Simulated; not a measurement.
GaRu$_{3}$C (anti-perovskite, Pm-3m) at seven volumes, plane-wave PAW PBE, scaled uniformly. One row is withheld.

```tsv
V (Å³/atom)	P (GPa)
11.824	?
12.214	17.84
12.604	8.16
12.993	-0.01
13.383	-6.89
13.773	-12.67
14.163	-17.53
```

### Question
Fit the shown pressures and predict the withheld one.

### Answer
Third-order Birch–Murnaghan: P = (3/2)B₀(x^(7/2) − x^(5/2))[1 + (3/4)(B′ − 4)(x − 1)] with x = (V₀/V)^(2/3). Least squares on the six rows gives V₀ = 12.993 Å³/atom, B₀ = 249.3 GPa, B′ = 4.74. At V = 11.824, x = 1.0649 and P = 29.41 GPa. The run itself gave 29.34 GPa.

The start of the workflow was typed in or built on a structure type; neither database checked (COD, Materials Project) lists it. Whether it is the stable phase at ambient conditions was not checked. The PBE relaxation kept the symmetry of its start; whether a distortion lowers the energy is not shown. The run is not spin-polarised.

Potentials: the earlier of the program's two PAW sets.
